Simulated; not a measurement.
# AcSe in the rocksalt structure

Method: LDA, scalar-relativistic; no spin polarisation; PAW, 600 eV, 8×8×8 k-mesh, Gaussian smearing of 0.05 eV; PAW files: the program's generated set soft_2.

```
CELL_PARAMETERS angstrom
0.00000 3.09375 3.09375
3.09375 0.00000 3.09375
3.09375 3.09375 0.00000
ATOMIC_POSITIONS crystal
Ac 0.50000 0.50000 0.50000
Se 0.00000 0.00000 0.00000
```

The structure was built from a prototype; whether the compound forms in it isn't claimed.

Cell and atoms are those of this level's equilibrium.

The cell has space group Fm-3m (read at 0.01 Å). In it the stress is 0.08, 0.08, 0.08, 0.00, 0.00, 0.00 GPa and the largest force component 0.000 eV/Å. Each change below starts from this cell, without further relaxation. Stress is in GPa, positive in compression, in the order xx, yy, zz, yz, xz, xy; energies are counted from the cell above and are free energies with the smearing's entropy, which match forces and stress in a metal.

What happens when atom 1 (Ac) is moved by 0.02 Å along y?

The energy changes by 1.3 meV per cell, and the force on it along the shift is -0.130 eV/Å (−F/u = 6.49 eV/Å²). Stress: 0.08, 0.12, 0.08, 0.00, 0.00, 0.00.
```tsv
atom	Fx (eV/Å)	Fy	Fz
Ac1	0.000	-0.130	0.000
Se2	0.000	0.130	0.000
```
In a harmonic crystal the energy would rise by −½F·u = ½ × 6.49 × 0.02² eV = 1.3 meV, which matches.

What stress follows from an engineering strain of -1 % in zz, atoms carried along?

0.20, 0.20, 2.20, 0.00, 0.00, 0.00 GPa; the energy changes by 4.1 meV per cell.
The change of the stress over the strain gives a clamped-atom stiffness of about 212 GPa for this component, a secant value that lies under the elastic constant in tension and over it in compression, by several per cent for each per cent of strain.
In a harmonic crystal the energy would rise by V(½Cε² − σ₀ε), with σ₀ the stress of the unstrained cell, = 4.2 meV, which matches.

Scalar-relativistic only: spin–orbit splittings of the heavy atoms' levels are missing. The cell is a metal with an odd number of electrons, and spin polarisation wasn't tried.

Time and hardware: 3 timed runs behind this (LDA single point; inputs of 2 atoms) needed 5.1 to 9.6 s of wall time each, on 4 threads (processor not recorded). The program was a development build.
